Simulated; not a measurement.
The relaxed structure here is a generated cell of Nb2C: the first start was made by a random draw of sites in a space group, and the end was not matched to a known phase here, so it may be hypothetical.

The end point of a relaxation of Nb$_{2}$C. Space group P6/mmm (No. 191). The numbers are results of PBEsol (plane waves to 420 eV, PAW, scalar-relativistic), not measurements.

```cif
data_C3Nb6
_chemical_formula_sum 'C3 Nb6'
_space_group_name_H-M_alt 'P6/mmm'
_space_group_IT_number 191
_space_group_name_Hall '-P 6 2'
_cell_length_a 7.29367
_cell_length_b 7.29367
_cell_length_c 2.83638
_cell_angle_alpha 90.000
_cell_angle_beta 90.000
_cell_angle_gamma 120.000
loop_
_atom_site_label
_atom_site_type_symbol
_atom_site_symmetry_multiplicity
_atom_site_Wyckoff_symbol
_atom_site_fract_x
_atom_site_fract_y
_atom_site_fract_z
_atom_site_occupancy
C1 C 1 b 0.00000 0.00000 0.50000 1
C2 C 2 d 0.33333 0.66667 0.50000 1
Nb1 Nb 6 l 0.20155 0.40310 0.00000 1
```

```yaml
volume_per_atom: 14.52 Å³
density: 7.54 g/cm³
band_gap: no gap (metallic)
Density of states at the Fermi level: about 0.72 states/eV/atom (0.05 eV Fermi–Dirac broadening, 8×8×16 k-mesh)
shortest_distances: C–Nb 2.19 Å; Nb–Nb 2.55 Å; C–C 2.84 Å
k-mesh: 8×8×16
```

Band energies at high-symmetry points (eV from the Fermi level; labels of this space group; no spin-orbit coupling), from −5 eV up to 1.5 eV:

```tsv
point	energies
Γ	-4.66 -4.66 -4.36 -2.98 -2.65 -2.41 -2.41 -2.13 -1.87 -1.87 -1.57 -1.30 -1.30 -0.39 -0.17 -0.17 0.21 0.21
M	-4.27 -3.96 -3.32 -3.32 -2.95 -2.79 -2.44 -2.34 -2.30 -2.23 -2.22 -1.82 -0.95 -0.93 -0.19 0.34 0.61 0.78 0.95 1.00
K	-4.87 -4.87 -3.65 -3.27 -3.27 -2.95 -2.57 -2.57 -2.37 -2.37 -2.13 -2.13 -1.65 -1.47 -1.47 0.14 0.64 0.71 0.71 0.74 1.13
A	-4.81 -4.65 -4.65 -4.52 -4.52 -2.88 -2.74 -2.41 -2.22 -2.22 -1.21 -1.21 -1.12 -1.12 -0.80 -0.80 0.38 0.66 0.66 0.82 1.19 1.19
L	-4.61 -3.94 -3.73 -3.65 -3.45 -2.91 -2.10 -1.97 -1.62 -1.45 -1.37 -0.95 -0.69 0.00 0.13 0.80 0.83 1.13 1.38
H	-4.40 -4.40 -4.18 -3.29 -3.08 -3.08 -2.42 -2.03 -1.21 -1.21 -1.01 -1.01 -0.70 -0.70 -0.49 1.03 1.03
```

No spin polarisation in the result.

The run could not lower the symmetry of its start; a shaken copy of this end point relaxes with PBEsol to C2/m (No. 12), 1.23 eV/atom lower.
